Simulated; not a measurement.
Given:

BAs:
Space group F-43m (No. 216); a = b = c = 4.7678 Å, α = β = γ = 90.00°

| atom | site | symmetry | x | y | z |
|---|---|---|---|---|---|
| B | 4c | -43m | 0.2500 | 0.2500 | 0.2500 |
| As | 4a | -43m | 0.0000 | 0.0000 | 0.0000 |
(The calculation used a cell of 2 atoms; values per cell refer to that cell.)

This is the PBEsol-relaxed structure.

All from DFT-PBEsol with PAW potentials, unless another level is named. Estimate the hole effective mass, band 2 of 3 at the edge.

0.23 along [100], 0.23 along [110], 0.55 along [111] (mₑ).

And the band gap?

1.08 eV (indirect).

What about the formation energy from the elements (no fitted shifts)?

-0.038 eV/atom.

Next, the HSE06 gap on the PBEsol cell?

1.82 eV.

Give the smallest direct gap on the standard path.

3.25 eV.

Symmetry was held in the PBEsol relaxation. The references are the lowest solids computed at this level, not always the standard phases. Spin–orbit coupling is left out wherever it is not named.

Potentials: the earlier of the program's two PAW sets. The files were generated under PBE; for other functionals the program regenerates the frozen cores, and for LDA and PBEsol the local potential too.
